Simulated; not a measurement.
Level of theory: DFT PBE, scalar-relativistic, plane waves, PAW. Settings: cutoff 420 eV, Γ-centred meshes spaced at most about 0.3 Å⁻¹ (2π included), Gaussian smearing. No spin polarisation.

Energies over the elements count from the elements' standard structures at the same level (O₂ as a molecule), with no fitted energy shifts.

All energies are static (0 K, no zero-point motion). Kohn–Sham gaps at this level usually fall short of measured ones.

The competitors are the elements and 2 reference phases of this chemical system (from databases or known types: Ga2O, Ga2O3), relaxed at the same level; other known phases may be missing.

Task: Propose a crystal containing Ga and O that lies within 0.1 eV/atom of the hull of database phases or under it, with a gap near 1.6 eV.

Result: Ga₂O₃, space group Imm2 (No. 44), at -1.747 eV/atom against the elements, with a gap of 1.62 eV on its mesh. Ga has 4 O at 1.78–1.92 Å; O on a site of symmetry m is surrounded by 3 Ga at 1.89–1.92 Å; O on a site of symmetry mm2 is surrounded by 2 Ga at 1.78 Å.

```cif
data_structure
_symmetry_space_group_name_H-M 'Imm2'
_symmetry_Int_Tables_number 44
_cell_length_a 3.1633
_cell_length_b 10.0005
_cell_length_c 4.7478
_cell_angle_alpha 90.000
_cell_angle_beta 90.000
_cell_angle_gamma 90.000
_cell_volume 150.20
loop_
_atom_site_label
_atom_site_type_symbol
_atom_site_symmetry_multiplicity
_atom_site_Wyckoff_symbol
_atom_site_fract_x
_atom_site_fract_y
_atom_site_fract_z
_atom_site_occupancy
Ga1 Ga 4 d 0.50000 0.16395 0.50180 1
O1 O 4 d 0.00000 0.21096 0.69639 1
O2 O 2 b 0.50000 0.00000 0.35361 1
```

The lowest competing phase:

```tsv
phase	space group	source	share of atoms	ΔE_f (eV/atom)
Ga2O3	C2/m (No. 12)	Materials Project	1.0000	-1.823
```

The candidate lies 76 meV/atom above it (75 meV/atom from unrounded values). The candidate matches no cell in the subsets of the Crystallography Open Database and the Materials Project at hand. It is metastable at best. Whether it is a true minimum wasn't tested by phonons. The answer needn't be unique; the calculation gave this one.
